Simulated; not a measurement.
A starting guess for CaS:

```xyz
2
Lattice="0.0000 2.8451 2.8451 2.8451 0.0000 2.8451 2.8451 2.8451 0.0000" Properties=species:S:1:pos:R:3 pbc="T T T"
Ca     0.0000     0.0000     0.0000
S      2.8451     2.8451     2.8451
```

Problem. What pressure does PBEsol in a plane-wave PAW code find here?

Solution. -1.8 GPa.

Problem. Cell and atoms are relaxed under the start's symmetry. What changes?

Solution. The volume shrinks by 2.9 % and the energy changes by -4 meV/atom; space group Fm-3m. Structure at the end of this first relaxation, on a coarse k-mesh:
```xyz
2
Lattice="0.0000 2.8173 2.8173 2.8173 0.0000 2.8173 2.8173 2.8173 0.0000" Properties=species:S:1:pos:R:3 pbc="T T T"
Ca     0.0000     0.0000     0.0000
S      2.8173     2.8173     2.8173
```

Symmetry was held in the PBEsol relaxation.

Potentials: the later of the program's two PAW sets.
